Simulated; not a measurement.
ZnCu$_{2}$GeS$_{4}$ (kesterite type, space group I-4)

```
CELL_PARAMETERS angstrom
     -2.67989     2.67989     5.32512
      2.67989    -2.67989     5.32512
      2.67989     2.67989    -5.32512
ATOMIC_POSITIONS crystal
  Cu 0.00000 0.00000 0.00000
  Cu 0.75000 0.25000 0.50000
  Zn 0.25000 0.75000 0.50000
  Ge 0.50000 0.50000 0.00000
  S  0.62882 0.61986 0.49515
  S  0.12470 0.13367 0.50485
  S  0.38014 0.87530 0.00897
  S  0.86633 0.37118 0.99103
```

The volume is varied about the relaxed value V₀ at fixed cell shape. The atoms relax within the cell's symmetry.

Method: PBE (plane waves to 420 eV, PAW, scalar-relativistic). k mesh 9×9×9 (Γ-centred), Fermi-Dirac smearing 0.05 eV. Stress and pressure are positive under compression. ZnCu2GeS4 is run without spin polarisation. ZnCu2GeS4 was placed on the kesterite prototype, so the cell is a computed model, not a measured structure. ZnCu2GeS4 was relaxed with its symmetry unable to fall.

At one point of the scan the stress tensor (GPa) is:

```
   -6.3      0.0      0.0
    0.0     -6.3      0.0
    0.0      0.0     -6.3
```

**Question.** Which point is it?
(A) V/V₀ = 1.040
(B) V/V₀ = 1.120
(C) V/V₀ = 1.160
(D) V/V₀ = 1.080

**Answer.** B, V/V₀ = 1.120

(Under strain, the slope of the energy per volume gives the stress and its curvature an elastic modulus.)
